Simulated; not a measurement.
**Computed properties of BeGe$_{2}$O**

BeGe$_{2}$O:
Space group R3m, hexagonal axes (No. 160); a = 3.598 Å, b = 3.598 Å, c = 16.925 Å, α = 90.00°, β = 90.00°, γ = 120.00°

```json
[
 {"atom": "Be", "site": "3a", "symmetry": "3m", "x": "0.0000", "y": "0.0000", "z": "0.0270"},
 {"atom": "O", "site": "3a", "symmetry": "3m", "x": "0.0000", "y": "0.0000", "z": "0.1204"},
 {"atom": "Ge", "site": "3a", "symmetry": "3m", "x": "0.0000", "y": "0.0000", "z": "0.4769"},
 {"atom": "Ge", "site": "3a", "symmetry": "3m", "x": "0.0000", "y": "0.0000", "z": "0.6258"}
]
```
(The calculation used a cell of 4 atoms; values per cell refer to that cell.)

Space group R3m (No. 160); conventional cell a = 3.598 Å, b = 3.598 Å, c = 16.925 Å, α = 90.00°, β = 90.00°, γ = 120.00°.

Method: PBEsol in a plane-wave PAW code. The cell and atoms are relaxed at this level. Other levels are named where they apply.

**Cell and energy**

```json
{
 "volume_per_atom": "15.81 Å³",
 "density": "4.47 g/cm³",
 "Formation energy from the elements (no fitted shifts)": "-0.24 eV/atom"
}
```

**Electronic structure**

```json
{
 "electronic_character": "metallic (no gap)",
 "Density of states at the Fermi level": "0.47 states/eV per atom (mean over ±0.08 eV)",
 "Gap with spin–orbit coupling": "none (metallic)"
}
```

**Mechanics**

```json
{
  "Bulk modulus (Birch–Murnaghan fit)": "64.2 GPa",
  "Pressure derivative B′": "5.0"
}
```

The start of the workflow was typed in or built on a structure type; neither database checked (COD, Materials Project) lists it. Its standing as an ambient phase is unchecked. Symmetry was held in the PBEsol relaxation; whether a distortion lowers the energy is not shown. The volume moved by 26 % from the start of the relaxation. The references are the lowest solids computed at this level, not always the standard phases (solids in place of the gases). Spin–orbit coupling is left out wherever it is not named.

Potentials: the earlier of the program's two PAW sets. The files were generated under PBE; for other functionals the program regenerates the frozen cores, and for LDA and PBEsol the local potential too.
